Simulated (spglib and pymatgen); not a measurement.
An unreduced description of a crystal follows.

```yaml
crystal:
  lattice:
    - [0.00000, -6.02087, 0.00000]
    - [3.01044, 6.02087, 3.01044]
    - [-6.02087, 0.00000, 0.00000]
  atoms:
    - { symbol: Se, position: [0.36382, 0.31353, 0.87159] }
    - { symbol: Se, position: [0.86382, 0.31353, 0.37159] }
    - { symbol: Sn, position: [0.86382, 0.31353, 0.87159] }
    - { symbol: Sn, position: [0.36382, 0.31353, 0.37159] }
```

Reduce this cell to its standard setting and name the space group.

Cubic, point group m-3m, Pearson symbol cF8, rock salt structure; the primitive cell holds 2 atoms. Sites, in one of the equivalent choices of origin:

Space group Fm-3m (No. 225); a = b = c = 6.0209 Å, α = β = γ = 90.00°

| atom | site | symmetry | x | y | z |
|---|---|---|---|---|---|
| Sn | 4a | m-3m | 0.0000 | 0.0000 | 0.0000 |
| Se | 4b | m-3m | 0.5000 | 0.5000 | 0.5000 |

Coordinates from mp-2693 of the Materials Project (computed, not measured). (spglib and pymatgen; tolerance 0.01 Å.)
